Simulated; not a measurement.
A geometry of ZnCu away from equilibrium: step 3 of the relaxation of a relaxed ZnCu cell, doubled along one cell vector, shaken by Gaussian noise of σ = 0.08 Å a coordinate. All values below come from PBE (plane waves to 420 eV, PAW, scalar-relativistic). Γ-centred k-mesh 10×14×7 on the run's cell (coarser than for final values), Fermi–Dirac smearing 0.05 eV. The plane waves were selected for a different cell earlier on the path.

```yaml
crystal:
  lattice:
    - [-1.30133, 2.19287, 2.58777]
    - [1.29113, -2.14912, 2.54562]
    - [2.52478, 4.25237, -5.10142]
  atoms:
    - { symbol: Cu, position: [0.01844, 0.02575, 0.99692] }
    - { symbol: Cu, position: [0.93444, 0.93503, 0.49560] }
    - { symbol: Zn, position: [0.51338, 0.52621, 0.99255] }
    - { symbol: Zn, position: [0.42791, 0.43372, 0.49487] }
```

**Question.** What forces act on the atoms (eV/Å)?

**Answer.** 
| atom | Fx | Fy | Fz |
|---|---|---|---|
| Cu1 | -0.01 | -0.14 | 0.35 |
| Cu2 | 0.01 | -0.13 | -0.38 |
| Zn3 | -0.01 | 0.17 | 0.35 |
| Zn4 | 0.00 | 0.10 | -0.32 |

The path ends in I4₁/amd (No. 141). No spin polarisation in the result.

The end of the path is a generated cell of ZnCu: the first start was made by placing the elements on the sites of a structure type, and the end was not matched to a known phase here, so it may be hypothetical. Known forms of ZnCu include space group No. 221.
